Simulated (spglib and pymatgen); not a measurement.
```yaml
crystal:
  lattice:
    - [3.27831, 0.00000, 0.00000]
    - [-1.63916, 2.83910, 0.00000]
    - [0.00000, 0.00000, 5.43381]
  atoms:
    - { symbol: Li, position: [0.66667, 0.33333, 0.38357] }
    - { symbol: Li, position: [0.33333, 0.66667, 0.61643] }
    - { symbol: Zr, position: [0.00000, 0.00000, 0.00000] }
    - { symbol: N, position: [0.66667, 0.33333, 0.77690] }
    - { symbol: N, position: [0.33333, 0.66667, 0.22310] }
```

### Question
Write the same structure as an XYZ file.

### Answer

```xyz
5
Lattice="3.2783 0.0000 0.0000 -1.6392 2.8391 0.0000 0.0000 0.0000 5.4338" Properties=species:S:1:pos:R:3 pbc="T T T"
Li     1.6392     0.9464     2.0842
Li     0.0000     1.8927     3.3496
Zr     0.0000     0.0000     0.0000
N      1.6392     0.9464     4.2215
N      0.0000     1.8927     1.2123
```

Structure: Materials Project mp-3216, relaxed with DFT. By spglib and pymatgen, symprec 0.01 Å.
